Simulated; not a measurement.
Na:
```xyz
2
Lattice="3.7224 0.0000 0.0000 -1.8612 3.2237 0.0000 0.0000 0.0000 6.1742" Properties=species:S:1:pos:R:3 pbc="T T T"
Na     0.0000     2.1491     1.5435
Na     1.8612     1.0746     4.6306
```

Relaxed with PBE. Special points in fractions of this cell's reciprocal vectors: Γ (0.000, 0.000, 0.000); M (0.500, 0.000, 0.000); K (0.333, 0.333, 0.000); A (0.000, 0.000, 0.500); L (0.500, 0.000, 0.500); H (0.333, 0.333, 0.500).

### Question
List the band energies nearest the Fermi level at these points for PBE (plane waves, PAW).

### Answer
In eV from the Fermi level; about four levels below and three above (degenerate sets whole), none deeper than 8.9 eV; … stands for higher levels left out; points with the same levels are listed once.

```tsv
k	below	above
Γ	-3.27	0.49 0.87 10.12 10.12
M	–	0.28 0.40 3.83
K	–	1.34 1.56 1.56
A	-2.26 -2.26	5.36 5.36 …
L	–	1.08 1.08 1.56 1.56
H	–	2.11 2.11 2.26 2.26
```

Space group P6_3/mmc (hcp (Mg type)). The workflow started from a Materials Project entry (that database holds measured and hypothetical structures alike); the Crystallography Open Database files this formula in space group No. 194, but the cells were not matched. It is not the phase usual at ambient conditions (space group No. 229). The cell was relaxed with PBE under the symmetry of its start; its stability against distortions is not shown here.

Potentials: the later of the program's two PAW sets.
